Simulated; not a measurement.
Input:

SrSnO3:
```
CELL_PARAMETERS angstrom
      4.06004     0.00000     0.00000
      0.00000     4.06004     0.00000
      0.00000     0.00000     4.06004
ATOMIC_POSITIONS crystal
  Sr 0.00000 0.00000 0.00000
  Sn 0.50000 0.50000 0.50000
  O  0.00000 0.50000 0.50000
  O  0.50000 0.50000 0.00000
  O  0.50000 0.00000 0.50000
```

This is the r²SCAN-relaxed structure.

Task: All from r²SCAN (plane waves, PAW), unless another level is named. Predict the bulk modulus (Birch–Murnaghan fit).

Result: 166 GPa.

Task: What about the elastic constants (relaxed ions, GPa)?

Result: C11 = 323, C12 = 88.4, C44 = 92.6.

Space group Pm-3m (cubic perovskite). The cell is a constructed one: a structure type filled with these elements; the Crystallography Open Database files this formula in space group No. 221, but the cells were not matched. Whether it is the stable phase at ambient conditions was not checked. The r²SCAN relaxation kept the symmetry of its start; whether a distortion lowers the energy is not shown. Scalar-relativistic: spin–orbit coupling is off unless named, which matters more the heavier the elements.

Potentials: the later of the program's two PAW sets.
